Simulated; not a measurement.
An input:

Input:
```yaml
crystal:
  lattice:
    - [4.0348799675, 0.0, 0.0]
    - [-2.0174399838, 3.4943085531, 0.0]
    - [0.0, 0.0, 5.2030987657]
  atoms:
    - { symbol: Ba, position: [0.0, 0.0, 0.0] }
    - { symbol: Si, position: [0.6666666667, 0.3333333333, 0.5597692131] }
    - { symbol: Si, position: [0.3333333333, 0.6666666667, 0.4402307869] }
kpoints:
  mp_grid: { grid: [12, 12, 8] }
  band_path:
    path:
      - [[0.0, 0.0, 0.0], [0.5, 0.0, 0.0], [0.3333333333, 0.3333333333, 0.0], [0.0, 0.0, 0.0], [0.0, 0.0, 0.5], [0.5, 0.0, 0.5], [0.3333333333, 0.3333333333, 0.5], [0.0, 0.0, 0.5]]  # Γ-M-K-Γ-A-L-H-A
      - [[0.5, 0.0, 0.5], [0.5, 0.0, 0.0]]  # L-M
      - [[0.3333333333, 0.3333333333, 0.5], [0.3333333333, 0.3333333333, 0.0]]  # H-K
    npoints: 12
basis: { xc_grid: 2 }
hamiltonian:
  xc: pbesol
  pseudopotentials: { kind: paw }
scf:
  n_extra_bands: 8
  convergence: { dr2_threshold: 0.0000000001 }
  occupations: { method: gaussian, width: 0.05 }
checkpoint: { write: metal.run }
output:
  forces: true
  stress: true
  eigenvalues: true
  cutoff_correction: 700 eV
  dos:
    e_range: [-15.0, 12.0]
    de: 0.05
    nscf_kmesh: { grid: [18, 18, 12] }
    projected: { site_lists: { cell: [Ba, Si] } }
```

How many symmetry operations and irreducible k-points will the run report?

12 operations, 131 of 1152 k-points.

With a cutoff of 420 eV, how many plane waves at Γ?

1409.

It took roughly 30 core-seconds on shared server cores.

Space group P-3m1. The first step of the workflow began from a Materials Project structure, measured or hypothetical; the Crystallography Open Database copy checked does not list it. COD files the formula under space group No. 62, 191, so this cell is another polymorph or a model. Whether it is the stable phase at ambient conditions was not checked. The cell was relaxed with PBEsol under the symmetry of its start; its stability against distortions is not shown here. Scalar-relativistic: spin–orbit coupling is off unless named, which matters more the heavier the elements.

Potentials: the later of the program's two PAW sets.

The program is a plane-wave DFT code.
